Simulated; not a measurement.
A run. Input:

Input:
```yaml
crystal:
  lattice:
    - [4.0291524698, 0.0, 0.0]
    - [0.0, 4.0291524698, 0.0]
    - [0.0, 0.0, 4.0291524698]
  atoms:
    - { symbol: Y, position: [0.0, 0.0, 0.0] }
    - { symbol: Ta, position: [0.5, 0.5, 0.5] }
    - { symbol: N, position: [0.5, 0.5, 0.0] }
    - { symbol: N, position: [0.5, 0.0, 0.5] }
    - { symbol: N, position: [0.0, 0.5, 0.5] }
kpoints:
  mp_grid: { grid: [10, 10, 10] }
hamiltonian:
  xc: r2scan
  pseudopotentials: { paw: { folder: ./paw }, kind: paw }
scf:
  occupations: { method: gaussian, width: 0.05 }
relax:
  f_tol: 0.002
  max_steps: 60
  cell: { stress_tol: 0.015 }
output: { eigenvalues: true }
```

Output (shortened):

```
Pseudopotential: Y, paw, valence charge 11
Pseudopotential: Ta, paw, valence charge 13
Pseudopotential: N, paw, valence charge 5
Functional definition: r2SCAN
Crystal: 5 atoms, lattice volume = 65.410 Å³
Basis set: ecut = 500 eV, 1647 PW (Γ), exchange–correlation on 120×120×120 points (64 copies of the dense FFT grid, shifted against one another)
Bands: 25, of which v1, the nominal top of the filled ones, is band 20 counted from 1 (19 counted from 0)
Symmetry: 48 space group operations
Space group: Pm-3m (ITA 221), of the structure as read, at distance tolerance 4.0e-5 Å
k-points: 56 of 1000
SCF iter   1: F=—  HF=-14965.077236 eV  |F-HF|=—  |Δ(HF+E_count)|=         —  Δρ=8.11e-2  dr2=4.27e0  dr2_τ=6.93e-1  ethr=3.10e-3  ⟨swp⟩=4.6  Hψ=5881  notcnv=0
preconditioner: auto → Kerker (q_TF=auto, 2.503 Å⁻¹)
SCF iter   2: F=—  HF=-14964.621072 eV  |F-HF|=—  |Δ(HF+E_count)|=   4.56e-1  Δρ=4.05e-2  dr2=8.26e-1  dr2_τ=1.03e-1  ethr=3.10e-3  ⟨swp⟩=2.1  Hψ=2744  notcnv=0  defer=62
SCF iter   3: F=—  HF=-14964.682123 eV  |F-HF|=—  |Δ(HF+E_count)|=   6.11e-2  Δρ=1.48e-2  dr2=1.41e-1  dr2_τ=9.11e-3  ethr=2.12e-3  ⟨swp⟩=2.4  Hψ=1916  notcnv=0  defer=63
SCF iter   4: F=—  HF=-14964.688843 eV  |F-HF|=—  |Δ(HF+E_count)|=   6.72e-3  Δρ=3.02e-3  dr2=4.23e-3  dr2_τ=3.04e-4  ethr=3.61e-4  ⟨swp⟩=3.0  Hψ=2225  notcnv=0  defer=64
SCF iter   5: F=—  HF=-14964.689325 eV  |F-HF|=—  |Δ(HF+E_count)|=   4.83e-4  Δρ=5.14e-4  dr2=2.30e-4  dr2_τ=1.93e-5  ethr=1.08e-5  ⟨swp⟩=2.7  Hψ=2513  notcnv=0  defer=63
SCF iter   6: F=—  HF=-14964.689323 eV  |F-HF|=—  |Δ(HF+E_count)|=   2.49e-6  Δρ=1.48e-4  dr2=1.09e-5  dr2_τ=3.42e-6  ethr=5.90e-7  ⟨swp⟩=2.1  Hψ=1946  notcnv=0  defer=63
SCF iter   7: F=—  HF=-14964.689330 eV  |F-HF|=—  |Δ(HF+E_count)|=   7.08e-6  Δρ=2.79e-5  dr2=4.44e-7  dr2_τ=3.73e-8  ethr=2.80e-8  ⟨swp⟩=2.0  Hψ=2003  notcnv=0  defer=64
SCF iter   8: F=-14964.689330 eV  HF=-14964.689330 eV  |F-HF|=7.66e-9  |Δ(HF+E_count)|=   2.86e-7  Δρ=6.11e-6  dr2=1.56e-8  dr2_τ=1.15e-9  ethr=2.56e-10  ⟨swp⟩=10.4  Hψ=6403  notcnv=0
SCF 1 converged in 8 iterations: F = -14964.689330 eV  dr2 = 1.56e-8
relax step   1: F+E_penalty+E_count = -14964.68933021 eV  Δ(F+E_penalty+E_count) = +0.000e0 eV  max|allowed force component| = 0.0 eV/Å  Δτ_max = 0.0000 Å  P = +0.197 GPa  Ω = 65.410 Å³  (8 SCF iters, dr2 threshold 1.00e-7 eV, accepted)
Crystal: 5 atoms, lattice volume = 65.494 Å³
Basis set: ecut = 500 eV, 1743 PW (Γ), exchange–correlation on 120×120×120 points (64 copies of the dense FFT grid, shifted against one another)
iter 1 solved again at ethr=6.04e-8 eV; its pass at ethr=3.10e-3 eV (dr2=2.36e-5 eV) is discarded
SCF iter   1: F=—  HF=-14964.689270 eV  |F-HF|=—  |Δ(HF+E_count)|=         —  Δρ=1.62e-4  dr2=2.07e-5  dr2_τ=6.06e-5  ethr=6.04e-8  ⟨swp⟩=2.0  Hψ=7987  notcnv=0
preconditioner: auto → Kerker (q_TF=auto, 2.502 Å⁻¹)
SCF iter   2: F=—  HF=-14964.689331 eV  |F-HF|=—  |Δ(HF+E_count)|=   6.12e-5  Δρ=8.24e-5  dr2=5.27e-6  dr2_τ=2.30e-7  ethr=5.31e-8  ⟨swp⟩=2.1  Hψ=2109  notcnv=0
SCF iter   3: F=—  HF=-14964.689330 eV  |F-HF|=—  |Δ(HF+E_count)|=   4.22e-7  Δρ=3.35e-5  dr2=6.56e-7  dr2_τ=1.29e-7  ethr=1.35e-8  ⟨swp⟩=2.0  Hψ=2030  notcnv=0
SCF iter   4: F=-14964.689330 eV  HF=-14964.689330 eV  |F-HF|=2.36e-8  |Δ(HF+E_count)|=   1.03e-7  Δρ=1.10e-5  dr2=9.08e-8  dr2_τ=2.30e-8  ethr=2.48e-10  ⟨swp⟩=3.1  Hψ=5653  notcnv=0
SCF 2 converged in 4 iterations: F = -14964.689330 eV  dr2 = 9.08e-8
relax step   2: F+E_penalty+E_count = -14964.68933034 eV  Δ(F+E_penalty+E_count) = -1.264e-7 eV  max|allowed force component| = 0.0 eV/Å  Δτ_max = 0.0000 Å  P = -0.091 GPa  Ω = 65.494 Å³  energy of the carried Pulay correction = -2.763e-5 eV  (4 SCF iters, …
Crystal: 5 atoms, lattice volume = 65.467 Å³
iter 1 solved again at ethr=4.02e-9 eV; its pass at ethr=3.10e-3 eV (dr2=1.57e-6 eV) is discarded
SCF iter   1: F=—  HF=-14964.689341 eV  |F-HF|=—  |Δ(HF+E_count)|=         —  Δρ=4.26e-5  dr2=1.34e-6  dr2_τ=6.15e-6  ethr=4.02e-9  ⟨swp⟩=2.0  Hψ=8008  notcnv=0
preconditioner: auto → Kerker (q_TF=auto, 2.503 Å⁻¹)
SCF iter   2: F=—  HF=-14964.689347 eV  |F-HF|=—  |Δ(HF+E_count)|=   6.02e-6  Δρ=2.26e-5  dr2=3.57e-7  dr2_τ=1.53e-8  ethr=3.44e-9  ⟨swp⟩=2.0  Hψ=2421  notcnv=0
SCF iter   3: F=—  HF=-14964.689347 eV  |F-HF|=—  |Δ(HF+E_count)|=   4.22e-8  Δρ=1.13e-5  dr2=8.16e-8  dr2_τ=1.86e-8  ethr=9.16e-10  ⟨swp⟩=2.0  Hψ=2030  notcnv=0
SCF iter   4: F=-14964.689347 eV  HF=-14964.689347 eV  |F-HF|=1.57e-9  |Δ(HF+E_count)|=   1.83e-8  Δρ=2.39e-6  dr2=3.76e-9  dr2_τ=4.60e-10  ethr=5.26e-11  ⟨swp⟩=4.8  Hψ=4555  notcnv=0
SCF 3 converged in 4 iterations: F = -14964.689347 eV  dr2 = 3.76e-9
relax step   3: F+E_penalty+E_count = -14964.68934666 eV  Δ(F+E_penalty+E_count) = -1.632e-5 eV  max|allowed force component| = 0.0 eV/Å  Δτ_max = 0.0000 Å  P =  0.000 GPa  Ω = 65.467 Å³  energy of the carried Pulay correction = -1.891e-5 eV  (4 SCF iters, …
Crystal: 5 atoms, lattice volume = 65.467 Å³
iter 1 solved again at ethr=1.19e-8 eV; its pass at ethr=3.10e-3 eV (dr2=4.64e-6 eV) is discarded
SCF iter   1: F=—  HF=-14964.689354 eV  |F-HF|=—  |Δ(HF+E_count)|=         —  Δρ=2.45e-6  dr2=3.31e-9  dr2_τ=9.64e-10  ethr=1.19e-8  ⟨swp⟩=3.5  Hψ=10284  notcnv=0
preconditioner: auto → Kerker (q_TF=auto, 2.503 Å⁻¹)
SCF iter   2: F=—  HF=-14964.689357 eV  |F-HF|=—  |Δ(HF+E_count)|=   3.20e-6  Δρ=1.47e-6  dr2=1.35e-9  dr2_τ=6.75e-11  ethr=8.50e-12  ⟨swp⟩=2.8  Hψ=2431  notcnv=0
SCF iter   3: F=—  HF=-14964.689357 eV  |F-HF|=—  |Δ(HF+E_count)|=  1.87e-10  Δρ=3.29e-7  dr2=5.01e-11  dr2_τ=1.43e-11  ethr=3.46e-12  ⟨swp⟩=2.7  Hψ=2528  notcnv=0
SCF iter   4: F=-14964.689357 eV  HF=-14964.689357 eV  |F-HF|=1.09e-11  |Δ(HF+E_count)|=  2.00e-11  Δρ=8.47e-8  dr2=3.30e-12  dr2_τ=6.90e-13  ethr=1.00e-12  ⟨swp⟩=4.5  Hψ=6024  notcnv=0
SCF 4 converged in 4 iterations: F = -14964.689357 eV  dr2 = 3.30e-12
relax step   4: F+E_penalty+E_count = -14964.68935710 eV  Δ(F+E_penalty+E_count) = -1.044e-5 eV  max|allowed force component| = 0.0 eV/Å  Δτ_max = 0.0000 Å  P =  0.000 GPa  Ω = 65.467 Å³  stress off target by 1.66e-4 GPa  SCF on the basis re-selected at this …
basis re-selected at this cell: Δ(F+E_penalty+E_count) = -1.044e-5 eV, ΔP = +0.000 GPa vs the last step
the relaxation is at rest under the 48 symmetry operations that the run kept from its start: a minimum is not shown …
SCF converged after 4 iterations
Stability not checked: this state was not tested for a lower state beside it, because too few of the mixer's solves of this state at the end of the SCF gave a …
Free energy (F): -14964.689357 eV
Harris-Foulkes:  -14964.689357 eV  (|F-HF|=1.09e-11)
Internal energy: -14964.684199 eV  (E = F + TS)
E sigma→0 (E₀):  -14964.686778 eV
Entropy (-TS):   -0.005158 eV (-1.032 meV/atom)
Fermi energy:    12.135464 eV
--- Per-component energies (eV) ---
  E_band       = -234.312083
  E_kinetic    = 1086.756509
  E_local      = -1730.559036  (includes V_loc(G=0)·N_el)
  E_nonlocal   = 121.450952
  E_hartree    = 592.663775
  E_xc         = -655.477848
  E_vxc        = -738.210794  (∫ρ·V_xc dr)
  E_paw        = -11552.439580  (= ΣΔE_a)
  E_vpaw       = -198.841202  (= ΣTr[D̂ρ^β])
  E_aug_tail   = 0.000173  (compensation charges beyond the density's cutoff)
  E_vtau       = 39.763786  (kinetic-family band-sum trace: ∫τ·v_τ [+ j·A + Jᵃ·Aᵃ] dr)
  E_ewald      = -2826.079960
  E_core_change = -0.999185  (= ΣΔE_core)
  E_smearing   = -0.005158  (= −TS)
  E_closure    =  0.000000  (closes the sum)
  Σ components = -14964.689357   (vs F -14964.689357, Δ=0.00e0)
  [band-id]    e_kinetic+e_local+e_nonlocal+2·e_hartree+e_vxc+e_vpaw+e_augmentation_tail+e_vtau = -234.312062   (vs E_band -234.312083, Δ=2.10e-5)
--- Forces (eV/Å), atoms counted from 1 ---
  atom   1  Y      0.00000000     0.00000000     0.00000000
  atom   2  Ta     0.00000000     0.00000000     0.00000000
  atom   3  N      0.00000000     0.00000000     0.00000000
  atom   4  N      0.00000000     0.00000000     0.00000000
  atom   5  N      0.00000000     0.00000000     0.00000000
  max |Σ_I F_I| component: 0.0 eV/Å
--- Stress (GPa, compression-positive) ---
       -0.000166       0.000000       0.000000
        0.000000      -0.000166       0.000000
        0.000000       0.000000      -0.000166
  P = ⅓ Tr σ = -0.0002 GPa (-0.002 kbar)
--- Band table (eV; the first three rows and the last of 56) ---
  k-point 0: bands = ["-56.6950", "-32.2360", "-22.6761", "-22.6761", "-22.6761", "-11.4222", "-11.4222", "-11.4222", "-3.5249", "-1.9474", "-1.9474", "9.3827", "9.3827", "9.3827", "11.2816", "11.2816", "11.2816", "12.5867", "12.5867", "12.5867", "13.4093", …
  k-point 1: bands = ["-56.6949", "-32.2356", "-22.6821", "-22.6757", "-22.6757", "-11.4357", "-11.4214", "-11.4214", "-3.4472", "-1.9395", "-1.8888", "9.1927", "9.3489", "9.3489", "10.9553", "10.9553", "11.0566", "12.0812", "12.4727", "12.4727", "13.4608", …
  k-point 2: bands = ["-56.6948", "-32.2345", "-22.6978", "-22.6746", "-22.6746", "-11.4708", "-11.4192", "-11.4192", "-3.2446", "-1.9185", "-1.7179", "8.6707", "9.2650", "9.2650", "10.3618", "10.3618", "10.5885", "11.0454", "12.3586", "12.3586", "13.6085", …
  k-point 55: bands = ["-56.6936", "-32.2224", "-22.7307", "-22.7307", "-22.7307", "-11.4995", "-11.4995", "-11.4995", "-0.9168", "-0.9168", "-0.9168", "6.5898", "7.0894", "7.0894", "7.0894", "7.1687", "7.1687", "12.9545", "12.9545", "12.9545", "16.0090", …
--- Relaxed structure (3 steps of the walk, 3 accepted, 1 SCFs on fresh bases) ---
  F+E_penalty+E_count = -14964.68935710 eV   max|allowed force component| = 0.0 eV/Å   (the final SCF, on the basis selected at the relaxed cell)
  cell:  # Å, volume = 65.4673 Å³
    - [4.030337565543226, 0.0, 0.0]
    - [0.0, 4.030337565543226, 0.0]
    - [0.0, 0.0, 4.030337565543226]
  atoms:
    - { symbol: Y, position: [0.0, 0.0, 0.0] }
    - { symbol: Ta, position: [0.5, 0.5, 0.5] }
    - { symbol: N, position: [0.5, 0.5, 0.0] }
    - { symbol: N, position: [0.5, 0.0, 0.5] }
    - { symbol: N, position: [0.0, 0.5, 0.5] }
```

Cost: about 80 core-seconds (a rough figure) on shared cores.

The start of the workflow was typed in or built on a structure type; neither database checked (COD, Materials Project) lists it. Its standing as an ambient phase is unchecked. Symmetry was held in the r²SCAN relaxation; whether a distortion lowers the energy is not shown. No spin polarisation was allowed. Scalar-relativistic: spin–orbit coupling is off unless named, which matters more the heavier the elements.

Potentials: the earlier of the program's two PAW sets. The files were generated under PBE; for other functionals the program regenerates the frozen cores, and for LDA and PBEsol the local potential too.

The program is a plane-wave DFT code.
